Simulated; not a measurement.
SiRu:
```cif
data_Ru4Si4
_chemical_formula_sum 'Ru4 Si4'
_space_group_name_H-M_alt 'P213'
_space_group_IT_number 198
_space_group_name_Hall 'P 2ac 2ab 3'
_cell_length_a 4.68961
_cell_length_b 4.68961
_cell_length_c 4.68961
_cell_angle_alpha 90.000
_cell_angle_beta 90.000
_cell_angle_gamma 90.000
loop_
_atom_site_label
_atom_site_type_symbol
_atom_site_symmetry_multiplicity
_atom_site_Wyckoff_symbol
_atom_site_fract_x
_atom_site_fract_y
_atom_site_fract_z
_atom_site_occupancy
Ru1 Ru 4 a 0.13109 0.13109 0.13109 1
Si1 Si 4 a 0.83825 0.83825 0.83825 1
```

Relaxed with PBEsol.

### Question
Decompose the optical modes at the zone centre into irreducible representations, and say which are infrared and Raman allowed.

### Answer
Point group 23: Γ_opt = 2A + 2E + 5T. Infrared: T. Raman: A, E, T.

### Question
Assign frequencies (DFPT, PBEsol (plane waves, PAW); without the LO–TO term).

### Answer
A 163, E 169, T 196, T 259, T 305, E 306, T 323, A 404, T 445 cm⁻¹.

Space group P2_13. Symmetry was held in the PBEsol relaxation; of distortions, only those at the zone centre were tested. The run is not spin-polarised.

Potentials: the later of the program's two PAW sets.
